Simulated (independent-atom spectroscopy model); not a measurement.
## DyC₂: X-ray fluorescence

Material: DyC₂, density 7.482 g/cm³ (from a DFT-relaxed cell). Calculated with the Sherman equation for a thick sample under monochromatic light: primary fluorescence only, ideal detector. Only a fixed set of main lines is modelled (Kα, Kβ; from Sc Lℓ, Lη, Lα, Lβ1-4,6,15, Lγ1-3; from Gd Mα and Mβ, which are rough), and Siegbahn partners within 80 eV are merged at their weighted mean. Lines under 1 keV or 0.3 % are left out.

Input settings:

```yaml
task: "xrf"
elements: ["Dy", "C"]
counts: [1, 2]
density: 7.482   # g/cm^3
photon_energy: 8.048   # keV
incidence_angle: 30   # deg
take_off_angle: 60   # deg
```

Conditions: 8.048 keV photons, incidence 30°, take-off 60° from the surface.

```tsv
energy (keV)	assignment	relative intensity	depth (μm)
1.291	Dy Mα1,2	1.6	0.59
5.743	Dy Lℓ	3.8	1.6
6.491	Dy Lα1,2	100.0	1.7
7.374	Dy Lβ6	1.1	1.9
7.636	Dy Lβ2,15	18.6	1.9
```

The depth is the 1/e sampling depth of each line in this geometry.

No peak is listed for C: its lines are not excited, lie outside the range or fall under the cut.
